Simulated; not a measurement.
BaTiO$_{3}$:
```
CELL_PARAMETERS angstrom
      3.95548     0.00000     0.00000
      0.00000     3.95548     0.00000
      0.00000     0.00000     4.04600
ATOMIC_POSITIONS crystal
  Ba 0.50000 0.50000 0.58272
  Ti 0.00000 0.00000 0.09791
  O  0.00000 0.50000 0.06335
  O  0.50000 0.00000 0.06335
  O  0.00000 0.00000 0.55266
```

Relaxed with PBEsol.

Task: Decompose the optical modes at the zone centre into irreducible representations, and say which are infrared and Raman allowed.

Result: Point group 4mm: Γ_opt = 3A1 + B1 + 4E. Infrared: A1, E. Raman: A1, B1, E.

Task: Assign frequencies (DFPT, plane-wave PAW PBEsol; without the LO–TO term).

Result: E 112i, A1 163, E 170, B1 283, E 287, A1 313, E 468, A1 520 cm⁻¹.

Subscripts of B labels follow the axes of the standard setting.

Space group P4mm. Symmetry was held in the PBEsol relaxation. At this level the phase is dynamically unstable (imaginary phonons). No spin polarisation was allowed. Scalar-relativistic: spin–orbit coupling is off unless named, which matters more the heavier the elements.

Potentials: the earlier of the program's two PAW sets. The files were generated under PBE; for other functionals the program regenerates the frozen cores, and for LDA and PBEsol the local potential too.
